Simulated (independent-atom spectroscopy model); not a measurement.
Calculated for a thin film: kinematic factor at the mean atomic weight, Rutherford cross section in the laboratory frame with L'Ecuyer screening, area = atoms × cross section. Energy loss, isotope splitting and nuclear resonances are left out, resolution is ideal, and atoms about as light as the ion give no peak. Conditions: 2 MeV ⁴He ions, scattering angle 170°.

Question: Which composition gives this spectrum?

```
energy (keV)  relative intensity
        1504                 2.0
        1765               100.0
        1787                72.2
```

In this model the signal per atom, relative to the largest, is 0.194 for the peak at 1504, 0.808 for the peak at 1765, 1.00 for the peak at 1787.

A. Pr₃FeI₇
B. Pr₇FeI₁₂
C. Pr₁₄FeI₁₄
D. Pr₁₄FeI₁₂

Answer: B. Assignments: 1504 Fe, 1765 I, 1787 Pr. Intensity over signal per atom gives Fe 2.0/0.194 ≈ 10, I 100.0/0.808 ≈ 120, Pr 72.2/1.00 ≈ 72, in the ratio 1 : 12 : 7.
